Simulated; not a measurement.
## Zr2SN2: computed property card

Zr$_{2}$SN$_{2}$:
```cif
data_N2SZr2
_chemical_formula_sum 'Zr2 S1 N2'
_space_group_name_H-M_alt 'P-3m1'
_space_group_IT_number 164
_space_group_name_Hall '-P 3 2"'
_cell_length_a 3.62669
_cell_length_b 3.62669
_cell_length_c 6.44989
_cell_angle_alpha 90.000
_cell_angle_beta 90.000
_cell_angle_gamma 120.000
loop_
_atom_site_label
_atom_site_type_symbol
_atom_site_symmetry_multiplicity
_atom_site_Wyckoff_symbol
_atom_site_fract_x
_atom_site_fract_y
_atom_site_fract_z
_atom_site_occupancy
Zr1 Zr 2 d 0.66667 0.33333 0.29610 1
S1 S 1 a 0.00000 0.00000 0.00000 1
N1 N 2 d 0.33333 0.66667 0.36525 1
```

Space group P-3m1 (No. 164); conventional cell a = b = 3.627 Å, c = 6.450 Å, α = β = 90.00°, γ = 120.00°.

Method: PBE in a plane-wave PAW code. Structure relaxed to zero pressure with the same functional. Other levels are named where they apply.

### Cell and energy

- Volume per atom = 14.69 Å³
- Density = 5.48 g/cm³
- Formation energy from the elements (no fitted shifts) = -1.69 eV/atom

### Electronic structure

- Band gap: 0.60 eV (indirect)
- Valence-band maximum: at Γ
- Conduction-band minimum: at K (2 equivalent valleys)
- Smallest direct gap on the standard path: 1.63 eV
- Electron effective mass: 0.35, 0.35, 0.81 mₑ (principal values)
- Hole effective mass: 0.37, 0.47, 0.47 mₑ (principal values)

### Mechanics

* **Bulk modulus (Birch–Murnaghan fit)**: 156 GPa
* **Pressure derivative B′**: 4.3

The workflow started from a Materials Project entry (that database holds measured and hypothetical structures alike); the Crystallography Open Database files this formula in space group No. 164, but the cells were not matched. Whether it is the stable phase at ambient conditions was not checked. The cell was relaxed with PBE under the symmetry of its start; its stability against distortions is not shown here. The run is not spin-polarised. The references are the lowest solids computed at this level, not always the standard phases (solids in place of the gases). Scalar-relativistic: spin–orbit coupling is off unless named, which matters more the heavier the elements.

Potentials: the later of the program's two PAW sets.
